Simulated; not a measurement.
Relaxed bulk AcSe, space group Fm-3m (No. 225):

Space group Fm-3m (No. 225). a = 6.315 Å, b = 6.315 Å, c = 6.315 Å, α = 90.00°, β = 90.00°, γ = 90.00°
| atom | site | symmetry | x | y | z |
| --- | --- | --- | --- | --- | --- |
| Ac | 4b | m-3m | 0.5000 | 0.0000 | 0.0000 |
| Se | 4a | m-3m | 0.0000 | 0.0000 | 0.0000 |

Miller indices refer to the conventional cell of Fm-3m (No. 225), a = 6.315 Å, b = 6.315 Å, c = 6.315 Å, α = 90.00°, β = 90.00°, γ = 90.00°.

The (100) slab of 4 planes, 9.5 Å thick with 15 Å of vacuum as cut; outer planes AcSe (top) and AcSe (bottom).

The calculation used DFT PBE, scalar-relativistic, plane waves, PAW. Plane waves to 600 eV, a k mesh through Γ of 8×8×1 on the computed 8-atom cell and Gaussian smearing (0.10 eV); no spin polarisation. The cell repeats along c with a dipole correction in the vacuum.

The work function is left out: read from the slab's Fermi level and from the bulk's it differs by over 0.3 eV, so the slab is too thin for it.

With the atoms at the bulk's places:

* Surface energy (mean of both faces): 0.58 J/m²

(1) What changes when all atoms relax?

Slabs this thin can still miss converged surface energies by a few hundredths of a J/m² and work functions by about a tenth of an eV.

Spin-orbit coupling is left out, which matters for the bands of heavy elements. Spin polarisation was left out, and a magnetic state may lie lower. The rocksalt structure is a prototype's; whether AcSe takes it wasn't checked. The electron density reaches far into the vacuum, where a semilocal potential decays too fast, so work functions are less certain.

Results:

(1) The energy falls by 0.092 J/m² a face, and the largest move is 0.19 Å.

```
Surface energy (mean of both faces) : 0.48 J/m²
```

| plane (bottom to top) | atoms | spacing to next, bulk (Å) | relaxed (Å) | change (%) | rumpling (Å) |
| --- | --- | --- | --- | --- | --- |
| 1 | AcSe | 3.158 | 3.155 | -0.1 | 0.375 |
| 2 | AcSe | 3.158 | 3.160 | +0.1 | 0.168 |
| 3 | AcSe | 3.158 | 3.155 | -0.1 | 0.168 |
| 4 | AcSe |  |  |  | 0.375 |

γ = (E_slab − N·E_bulk)/2A = 1.205 eV / (2 × 19.94 Å²) = 30.2 meV/Å² = 0.48 J/m², with N = 8 atoms. The cut crosses 2 bonds a cell (neighbours within 10 % of the shortest distances), so each costs 0.60 eV on this count. The top plane, flat in the bulk, buckles with Se 0.37 Å above Ac: the anion outward, the common sense of rumpling on ionic faces.

Wall time of the runs, where recorded: PBE single point (3 runs, 2 to 8 atoms), 7.1 s to 1.9 min each; PBE relaxation (8 atoms), 7.9 min. They ran on 2 threads of Arm Neoverse V1. Launch command: `dft run input.yaml --threads 2 --pin off --max-ram 5632MiB --backend cpu --events-out ev --progress --plain --runs-dir out`. The times give a sense of scale, and aren't a controlled comparison. The hosts were shared, so the times are rough. The program was a development build.
